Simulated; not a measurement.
# Data sheet: AsRu (DFT)

AsRu:
```yaml
crystal:
  lattice:
    - [5.68754, 0.00000, 0.00000]
    - [0.00000, 3.30052, 0.00000]
    - [0.00000, 0.00000, 6.34279]
  atoms:
    - { symbol: As, position: [0.69558, 0.25000, 0.06785] }
    - { symbol: As, position: [0.30442, 0.75000, 0.93215] }
    - { symbol: As, position: [0.80442, 0.75000, 0.56785] }
    - { symbol: As, position: [0.19558, 0.25000, 0.43215] }
    - { symbol: Ru, position: [0.50230, 0.25000, 0.70275] }
    - { symbol: Ru, position: [0.49770, 0.75000, 0.29725] }
    - { symbol: Ru, position: [0.99770, 0.75000, 0.20275] }
    - { symbol: Ru, position: [0.00230, 0.25000, 0.79725] }
```

Space group Pnma (No. 62); conventional cell a = 5.6875 Å, b = 3.3005 Å, c = 6.3428 Å, α = β = γ = 90.00°.

Method: plane-wave PAW PBEsol. Geometry: relaxed at this level of theory. Other levels are named where they apply.

Cell and energy:

```json
{
 "volume_per_atom": "14.88 Å³",
 "density": "9.82 g/cm³",
 "Formation energy from the elements (no fitted shifts)": "-0.28 eV/atom"
}
```

Electronic structure:

```json
{
 "electronic_character": "metallic (no gap)",
 "Density of states at the Fermi level": "0.73 states/eV per atom (mean over ±0.08 eV)"
}
```

Magnetism:

```json
{
  "magnetic_order": "non-magnetic (starting moments vanished)"
}
```

Mechanics:

```json
{
 "Bulk modulus (Birch–Murnaghan fit)": "191 GPa",
 "Pressure derivative B′": "5.6",
 "Elastic constants (relaxed ions, GPa)": "C11 = 351, C22 = 200, C33 = 290, C12 = 175, C13 = 152, C23 = 179, C44 = 94.4, C55 = 70.4, C66 = 113",
 "mechanical_stability": "stable (all eigenvalues of C positive)",
 "hill_bulk_and_shear_moduli": "200 and 67.8 GPa",
 "Young's modulus": "183 GPa",
 "Poisson's ratio": "0.35",
 "debye_temperature_from_the_elastic_constants": "358 K"
}
```

The workflow started from a Materials Project entry (that database holds measured and hypothetical structures alike); the Crystallography Open Database copy checked does not list it. Whether it is the stable phase at ambient conditions was not checked. The cell was relaxed with PBEsol under the symmetry of its start; its stability against distortions is not shown here. The workflow began spin-polarised and lost its moments. As this level gives no gap, shear constants depend on the k-mesh and smearing (Fermi–Dirac, 0.1 eV here). On the denser mesh and wider smearing of the elastic run this cell carries a stress of 0.4 GPa. The references are the lowest solids computed at this level, not always the standard phases. Scalar-relativistic: spin–orbit coupling is off unless named, which matters more the heavier the elements.

Potentials: the later of the program's two PAW sets.
